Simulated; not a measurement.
Input:

Input:
```yaml
crystal:
  lattice:
    - [3.1522888922, 0.0, 0.0]
    - [-1.5761444461, 2.7299622607, 0.0]
    - [0.0, 0.0, 35.0]
  periodic: [true, true, false]
  atoms:
    - { symbol: O, position: [0.3333333333, 0.6666666667, 0.4365266232] }
    - { symbol: W, position: [0.6666666667, 0.3333333333, 0.4686096266] }
    - { symbol: C, position: [0.0, 0.0, 0.5] }
    - { symbol: W, position: [0.3333333333, 0.6666666667, 0.5313903734] }
    - { symbol: O, position: [0.6666666667, 0.3333333333, 0.5634733768] }
kpoints:
  mp_grid: { grid: [24, 24, 1] }
hamiltonian:
  xc: r2scan
  dispersion: d4
  pseudopotentials: { kind: paw }
scf:
  occupations: { method: gaussian, width: 0.05 }
relax:
  f_tol: 0.005
  max_steps: 150
output:
  eigenvalues: true
  stress: true
  write_potential: true
  volumetric_format: []
```

Output (shortened):

```
WARN output.stress: scf.convergence.dr2_threshold = 2.5e-8 eV (the default of a walk held to its f_tol) is looser than the 5e-10 eV advised for a printed …
Pseudopotential: O, paw, valence charge 6
Pseudopotential: W, paw, valence charge 14
Pseudopotential: C, paw, valence charge 4
Functional definition: r2SCAN
Crystal: 5 atoms, lattice volume = 301.197 Å³
Basis set: ecut = 500 eV, 7567 PW (Γ), exchange–correlation on 96×96×1024 points (64 copies of the dense FFT grid, shifted against one another)
Bands: 27, of which v1, the nominal top of the filled ones, is band 22 counted from 1 (21 counted from 0)
Symmetry: 12 space group operations
Space group: P-3m1 (ITA 164), of the structure as read, at distance tolerance 6.7e-5 Å
k-points: 61 of 576
SCF iter   1: F=—  HF=-22182.998261 eV  |F-HF|=—  |Δ(HF+E_count)|=         —  Δρ=7.81e-3  dr2=2.24e-1  dr2_τ=3.99e-1  ethr=1.77e-3  ⟨swp⟩=15.4  Hψ=14178  notcnv=0
preconditioner: auto → LDOS
SCF iter   2: F=—  HF=-22183.121150 eV  |F-HF|=—  |Δ(HF+E_count)|=   1.23e-1  Δρ=6.98e-3  dr2=1.24e-1  dr2_τ=2.58e-2  ethr=5.08e-4  ⟨swp⟩=4.3  Hψ=4865  notcnv=0  defer=39
SCF iter   3: F=—  HF=-22183.100087 eV  |F-HF|=—  |Δ(HF+E_count)|=   2.11e-2  Δρ=1.22e-3  dr2=5.05e-3  dr2_τ=3.20e-4  ethr=2.81e-4  ⟨swp⟩=3.2  Hψ=3321  notcnv=0  defer=41
SCF iter   4: F=—  HF=-22183.100133 eV  |F-HF|=—  |Δ(HF+E_count)|=   4.63e-5  Δρ=1.62e-4  dr2=9.49e-5  dr2_τ=1.67e-5  ethr=1.15e-5  ⟨swp⟩=3.7  Hψ=3931  notcnv=0  defer=39
SCF iter   5: F=—  HF=-22183.100178 eV  |F-HF|=—  |Δ(HF+E_count)|=   4.50e-5  Δρ=6.72e-5  dr2=8.27e-6  dr2_τ=1.38e-6  ethr=2.16e-7  ⟨swp⟩=3.5  Hψ=4060  notcnv=0  defer=39
SCF iter   6: F=-22183.100185 eV  HF=-22183.100184 eV  |F-HF|=1.03e-6  |Δ(HF+E_count)|=   6.10e-6  Δρ=1.51e-5  dr2=3.43e-7  dr2_τ=4.92e-8  ethr=1.42e-9  ⟨swp⟩=28.3  Hψ=27450  notcnv=0
SCF 1 converged in 6 iterations: F = -22183.100185 eV  dr2 = 3.43e-7
relax step   1: F+E_penalty+E_count = -22183.10018522 eV  Δ(F+E_penalty+E_count) = +0.000e0 eV  max|allowed force component| = 4.831e-1 eV/Å  Δτ_max = 0.0000 Å  (6 SCF iters, dr2 threshold 6.25e-7 eV, accepted)
Crystal: 5 atoms, lattice volume = 301.197 Å³
iter 1 solved again at ethr=1.35e-4 eV; its pass at ethr=3.10e-3 eV (dr2=5.93e-2 eV) is discarded
SCF iter   1: F=—  HF=-22182.857939 eV  |F-HF|=—  |Δ(HF+E_count)|=         —  Δρ=5.52e-3  dr2=6.03e-2  dr2_τ=9.03e-1  ethr=1.35e-4  ⟨swp⟩=3.3  Hψ=8651  notcnv=0  defer=42
preconditioner: auto → LDOS
SCF iter   2: F=—  HF=-22183.110398 eV  |F-HF|=—  |Δ(HF+E_count)|=   2.52e-1  Δρ=3.55e-3  dr2=3.46e-2  dr2_τ=3.22e-3  ethr=1.35e-4  ⟨swp⟩=4.4  Hψ=4794  notcnv=0  defer=42
SCF iter   3: F=—  HF=-22183.100121 eV  |F-HF|=—  |Δ(HF+E_count)|=   1.03e-2  Δρ=5.39e-4  dr2=5.21e-4  dr2_τ=1.28e-4  ethr=7.87e-5  ⟨swp⟩=3.2  Hψ=3775  notcnv=0  defer=42
SCF iter   4: F=—  HF=-22183.100533 eV  |F-HF|=—  |Δ(HF+E_count)|=   4.12e-4  Δρ=1.77e-4  dr2=6.89e-5  dr2_τ=2.36e-5  ethr=1.18e-6  ⟨swp⟩=3.3  Hψ=3960  notcnv=0  defer=42
SCF iter   5: F=-22183.100549 eV  HF=-22183.100556 eV  |F-HF|=7.14e-6  |Δ(HF+E_count)|=   2.26e-5  Δρ=6.40e-5  dr2=1.39e-5  dr2_τ=2.88e-6  ethr=3.32e-8  ⟨swp⟩=34.5  Hψ=30125  notcnv=0
SCF 2 converged in 5 iterations: F = -22183.100549 eV  dr2 = 1.39e-5
relax step   2: F+E_penalty+E_count = -22183.10054871 eV  Δ(F+E_penalty+E_count) = -3.635e-4 eV  max|allowed force component| = 6.233e-1 eV/Å  Δτ_max = 0.0770 Å  (5 SCF iters, dr2 threshold 1.46e-5 eV, accepted)
Crystal: 5 atoms, lattice volume = 301.197 Å³
SCF iter   1: F=—  HF=-22183.101970 eV  |F-HF|=—  |Δ(HF+E_count)|=         —  Δρ=2.37e-3  dr2=1.02e-2  dr2_τ=2.35e-1  ethr=3.19e-4  ⟨swp⟩=4.8  Hψ=5113  notcnv=0  defer=42
preconditioner: auto → LDOS
SCF iter   2: F=—  HF=-22183.124782 eV  |F-HF|=—  |Δ(HF+E_count)|=   2.28e-2  Δρ=1.07e-3  dr2=3.20e-3  dr2_τ=3.04e-4  ethr=2.32e-5  ⟨swp⟩=4.2  Hψ=5379  notcnv=0  defer=42
SCF iter   3: F=—  HF=-22183.124100 eV  |F-HF|=—  |Δ(HF+E_count)|=   6.83e-4  Δρ=2.89e-4  dr2=2.05e-4  dr2_τ=3.11e-5  ethr=7.26e-6  ⟨swp⟩=3.4  Hψ=3823  notcnv=0  defer=43
SCF iter   4: F=-22183.124118 eV  HF=-22183.124110 eV  |F-HF|=7.58e-6  |Δ(HF+E_count)|=   1.04e-5  Δρ=5.40e-5  dr2=4.94e-6  dr2_τ=2.39e-6  ethr=5.52e-8  ⟨swp⟩=31.3  Hψ=29883  notcnv=0
SCF 3 converged in 4 iterations: F = -22183.124118 eV  dr2 = 4.94e-6
relax step   3: F+E_penalty+E_count = -22183.12411768 eV  Δ(F+E_penalty+E_count) = -2.357e-2 eV  max|allowed force component| = 5.454e-2 eV/Å  Δτ_max = 0.0356 Å  (4 SCF iters, dr2 threshold 2.43e-5 eV, accepted)
Crystal: 5 atoms, lattice volume = 301.197 Å³
SCF iter   1: F=—  HF=-22183.124155 eV  |F-HF|=—  |Δ(HF+E_count)|=         —  Δρ=8.90e-5  dr2=1.86e-5  dr2_τ=1.73e-4  ethr=1.92e-7  ⟨swp⟩=4.0  Hψ=5131  notcnv=0
preconditioner: auto → LDOS
SCF iter   2: F=—  HF=-22183.124205 eV  |F-HF|=—  |Δ(HF+E_count)|=   4.96e-5  Δρ=3.74e-5  dr2=2.97e-6  dr2_τ=3.86e-7  ethr=4.23e-8  ⟨swp⟩=3.8  Hψ=4661  notcnv=0
SCF iter   3: F=—  HF=-22183.124206 eV  |F-HF|=—  |Δ(HF+E_count)|=   7.17e-7  Δρ=1.15e-5  dr2=2.86e-7  dr2_τ=5.40e-8  ethr=6.75e-9  ⟨swp⟩=3.6  Hψ=3958  notcnv=0
SCF iter   4: F=-22183.124206 eV  HF=-22183.124206 eV  |F-HF|=2.53e-8  |Δ(HF+E_count)|=   2.37e-7  Δρ=2.17e-6  dr2=1.31e-8  dr2_τ=3.25e-9  ethr=4.23e-10  ⟨swp⟩=23.8  Hψ=22551  notcnv=0
SCF 4 converged in 4 iterations: F = -22183.124206 eV  dr2 = 1.31e-8
relax step   4: F+E_penalty+E_count = -22183.12420600 eV  Δ(F+E_penalty+E_count) = -8.832e-5 eV  max|allowed force component| = 1.730e-2 eV/Å  Δτ_max = 0.0011 Å  (4 SCF iters, dr2 threshold 1.86e-7 eV, accepted)
Crystal: 5 atoms, lattice volume = 301.197 Å³
SCF iter   1: F=—  HF=-22183.124205 eV  |F-HF|=—  |Δ(HF+E_count)|=         —  Δρ=2.67e-5  dr2=2.78e-6  dr2_τ=3.54e-5  ethr=5.51e-8  ⟨swp⟩=3.3  Hψ=4305  notcnv=0
preconditioner: auto → LDOS
SCF iter   2: F=—  HF=-22183.124214 eV  |F-HF|=—  |Δ(HF+E_count)|=   9.21e-6  Δρ=1.06e-5  dr2=3.69e-7  dr2_τ=3.29e-8  ethr=6.32e-9  ⟨swp⟩=4.0  Hψ=4822  notcnv=0
SCF iter   3: F=-22183.124214 eV  HF=-22183.124214 eV  |F-HF|=2.11e-8  |Δ(HF+E_count)|=   2.62e-7  Δρ=2.83e-6  dr2=1.62e-8  dr2_τ=1.89e-9  ethr=5.68e-11  ⟨swp⟩=19.6  Hψ=22732  notcnv=0
SCF 5 converged in 3 iterations: F = -22183.124214 eV  dr2 = 1.62e-8
relax step   5: F+E_penalty+E_count = -22183.12421405 eV  Δ(F+E_penalty+E_count) = -8.048e-6 eV  max|allowed force component| = 5.201e-4 eV/Å  Δτ_max = 0.0003 Å  (3 SCF iters, accepted)
Crystal: 5 atoms, lattice volume = 301.197 Å³
iter 1 solved again at ethr=3.69e-11 eV; its pass at ethr=3.10e-3 eV (dr2=1.62e-8 eV) is discarded
SCF iter   1: F=—  HF=-22183.124214 eV  |F-HF|=—  |Δ(HF+E_count)|=         —  Δρ=2.83e-6  dr2=1.62e-8  dr2_τ=1.89e-9  ethr=3.69e-11  ⟨swp⟩=1.0  Hψ=11631  notcnv=0
preconditioner: auto → LDOS
SCF iter   2: F=-22183.124214 eV  HF=-22183.124214 eV  |F-HF|=1.02e-8  |Δ(HF+E_count)|=   1.62e-8  Δρ=9.09e-7  dr2=2.16e-9  dr2_τ=4.08e-10  ethr=3.69e-11  ⟨swp⟩=18.4  Hψ=19609  notcnv=0
SCF 6 converged in 2 iterations: F = -22183.124214 eV  dr2 = 2.16e-9
WARN: The output density's exchange-correlation potential varies sharply where the density is thin …
the relaxation is at rest under the 12 symmetry operations that the run kept from its start: a minimum is not shown …
SCF converged after 2 iterations
Stability not checked: this state was not tested for a lower state beside it, because too few of the mixer's solves of this state at the end of the SCF gave a …
Free energy (F): -22183.124214 eV
Harris-Foulkes:  -22183.124214 eV  (|F-HF|=1.02e-8)
Internal energy: -22183.120699 eV  (E = F + TS)
E sigma→0 (E₀):  -22183.122456 eV
Entropy (-TS):   -0.003515 eV (-0.703 meV/atom)
Fermi energy:    -6.035391 eV
--- Per-component energies (eV) ---
  E_band       = -1291.221590
  E_kinetic    = 1343.804589
  E_local      = -144962.921259  (includes V_loc(G=0)·N_el)
  E_nonlocal   = 121.835536
  E_hartree    = 71651.506781
  E_xc         = -691.866579
  E_vxc        = -795.891887  (∫ρ·V_xc dr)
  E_paw        = -17605.569343  (= ΣΔE_a)
  E_vpaw       = -345.028186  (= ΣTr[D̂ρ^β])
  E_aug_tail   = 0.001884  (compensation charges beyond the density's cutoff)
  E_vtau       = 43.957058  (kinetic-family band-sum trace: ∫τ·v_τ [+ j·A + Jᵃ·Aᵃ] dr)
  E_ewald      = 67961.771258
  E_disp       = -0.419013  (pairwise vdW)
  E_core_change = -1.264553  (= ΣΔE_core)
  E_smearing   = -0.003515  (= −TS)
  E_closure    =  0.000000  (closes the sum)
  Σ components = -22183.124214   (vs F -22183.124214, Δ=0.00e0)
  [band-id]    e_kinetic+e_local+e_nonlocal+2·e_hartree+e_vxc+e_vpaw+e_augmentation_tail+e_vtau = -1291.228704   (vs E_band -1291.221590, Δ=-7.11e-3)
--- Forces (eV/Å), atoms counted from 1 ---
  atom   1  O      0.00000000     0.00000000     0.00012774
  atom   2  W      0.00000000     0.00000000     0.00054338
  atom   3  C      0.00000000     0.00000000     0.00000000
  atom   4  W      0.00000000     0.00000000    -0.00054338
  atom   5  O      0.00000000     0.00000000    -0.00012774
  max |Σ_I F_I| component: 4.63e-18 eV/Å
--- 2D stress c σ (N/m, compression-positive) ---
       -7.611693       0.000000       0.000000
        0.000000      -7.611693       0.000000
        0.000000       0.000000       0.000000
  P = ½ c Tr σ = -7.6117 N/m
--- Band table (eV; the first three rows and the last of 61) ---
  k-point 0: bands = ["-83.6396", "-83.5705", "-47.5757", "-47.0995", "-47.0995", "-46.9771", "-46.9771", "-46.9452", "-26.8683", "-26.6180", "-20.4808", "-14.8387", "-13.8397", "-13.8397", "-11.8057", "-11.8057", "-11.0780", "-8.9409", "-8.9409", "-8.9253", …
  k-point 1: bands = ["-83.6389", "-83.5704", "-47.5735", "-47.1120", "-47.1025", "-46.9832", "-46.9774", "-46.9413", "-26.8536", "-26.6105", "-20.4850", "-14.8091", "-13.8334", "-13.8147", "-11.8605", "-11.7930", "-11.0412", "-9.3292", "-9.2506", "-8.8917", …
  k-point 2: bands = ["-83.6371", "-83.5701", "-47.5669", "-47.1454", "-47.1112", "-47.0009", "-46.9784", "-46.9329", "-26.8113", "-26.5891", "-20.4948", "-14.7226", "-13.8136", "-13.7419", "-12.0033", "-11.7582", "-10.9370", "-9.8765", "-9.6251", "-8.8287", …
  k-point 60: bands = ["-83.5804", "-83.5804", "-47.4913", "-47.4913", "-47.4766", "-47.1791", "-47.0209", "-47.0209", "-26.2130", "-26.2130", "-19.7557", "-13.9732", "-13.9732", "-12.7416", "-12.6205", "-11.6198", "-11.1536", "-11.1536", "-10.6013", …
--- Relaxed structure (5 steps of the walk, 5 accepted, 0 SCFs on fresh bases) ---
  F+E_penalty+E_count = -22183.12421405 eV   max|allowed force component| = 5.201e-4 eV/Å
  cell:  # Å, volume = 301.1970 Å³
    - [3.152288892192664, 0.0, 0.0]
    - [-1.576144446096332, 2.729962260706353, 0.0]
    - [0.0, 0.0, 35.0]
  atoms:
    - { symbol: O, position: [0.33333333333333337, 0.6666666666666667, 0.43774925619898636] }
    - { symbol: W, position: [0.6666666666666667, 0.33333333333333337, 0.46908123068752616] }
    - { symbol: C, position: [0.0, 0.0, 0.5] }
    - { symbol: W, position: [0.33333333333333337, 0.6666666666666667, 0.5309187693124737] }
    - { symbol: O, position: [0.6666666666666667, 0.33333333333333337, 0.5622507438010135] }
```

Cost: roughly 5 core-minutes on shared cores.

This run is a variant of the relaxed cell: strain +2 % along x, +2 % along y, atoms relaxed.

The layer was typed in or built on a layer type; whether it exists free-standing was not checked. The strained cell keeps its size and symmetry.

Potentials: the later of the program's two PAW sets.

The program is a plane-wave DFT code.
